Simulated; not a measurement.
Task: Zr (bcc (W type), Im-3m) is relaxed with PBEsol in a plane-wave PAW code. What lattice parameters of the conventional cell result?

Result: a = 3.521 Å.

This is a known high-temperature phase of the composition, computed here at zero pressure and temperature. Symmetry was held in the PBEsol relaxation. At this level the phase is dynamically unstable (imaginary phonons). The run is not spin-polarised.

Potentials: the earlier of the program's two PAW sets. The files were generated under PBE; for other functionals the program regenerates the frozen cores, and for LDA and PBEsol the local potential too.
